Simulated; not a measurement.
TiO2:
```cif
data_O8Ti4
_chemical_formula_sum 'Ti4 O8'
_space_group_name_H-M_alt 'P 1'
_space_group_IT_number 1
_cell_length_a 5.84892
_cell_length_b 3.67791
_cell_length_c 8.95332
_cell_angle_alpha 90.000
_cell_angle_beta 90.000
_cell_angle_gamma 90.000
loop_
_space_group_symop_operation_xyz
  'x, y, z'
loop_
_atom_site_label
_atom_site_type_symbol
_atom_site_fract_x
_atom_site_fract_y
_atom_site_fract_z
_atom_site_occupancy
Ti1 Ti 0.49441 0.25000 0.86469 1
Ti2 Ti 0.50559 0.75000 0.13531 1
Ti3 Ti 0.00559 0.75000 0.36469 1
Ti4 Ti 0.99441 0.25000 0.63531 1
O1 O 0.45640 0.75000 0.91831 1
O2 O 0.54360 0.25000 0.08169 1
O3 O 0.04360 0.25000 0.41831 1
O4 O 0.95640 0.75000 0.58169 1
O5 O 0.75123 0.25000 0.76336 1
O6 O 0.24877 0.75000 0.23664 1
O7 O 0.74877 0.75000 0.26336 1
O8 O 0.25123 0.25000 0.73664 1
```

This is the LDA-relaxed structure.

Question: All from LDA in a plane-wave PAW code, unless another level is named. Estimate the smallest direct gap on the standard path.

Answer: 3.35 eV.

Question: Predict the formation energy from the elements (no fitted shifts).

Answer: -3109 meV/atom.

Question: Next, the band gap?

Answer: 3.16 eV (indirect).

Question: What about the electron effective mass?

Answer: 1.1, 1.9, 12 mₑ (principal values).

Space group Pnma. The workflow started from a Materials Project entry (that database holds measured and hypothetical structures alike); the Crystallography Open Database files this formula in space group No. 62, but the cells were not matched. It is not the phase usual at ambient conditions (space group No. 61, 136, 141). Symmetry was held in the LDA relaxation; whether a distortion lowers the energy is not shown. The run is not spin-polarised. The references are the lowest solids computed at this level, not always the standard phases (solids in place of the gases).

Potentials: the later of the program's two PAW sets.
